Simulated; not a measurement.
A starting guess for Sc:

```xyz
2
Lattice="3.3100 0.0000 0.0000 -1.6550 2.8665 0.0000 0.0000 0.0000 5.2761" Properties=species:S:1:pos:R:3 pbc="T T T"
Sc     0.0000     1.9110     3.9571
Sc     1.6550     0.9555     1.3190
```

Q: What pressure does the unnamed program at the PBEsol level (PAW) find here?

A: -2.9 GPa.

Q: Cell and atoms are relaxed under the start's symmetry. What changes?

A: The volume shrinks by 5.6 % and the energy changes by -16 meV/atom; space group P6_3/mmc. Structure at the end of this first relaxation, on a coarse k-mesh:
```xyz
2
Lattice="3.2755 0.0000 0.0000 -1.6377 2.8367 0.0000 0.0000 0.0000 5.0858" Properties=species:S:1:pos:R:3 pbc="T T T"
Sc     0.0000     1.8911     3.8144
Sc     1.6377     0.9456     1.2715
```

The PBEsol relaxation kept the symmetry of its start. The run is not spin-polarised.

Potentials: the earlier of the program's two PAW sets. The files were generated under PBE; for other functionals the program regenerates the frozen cores, and for LDA and PBEsol the local potential too.
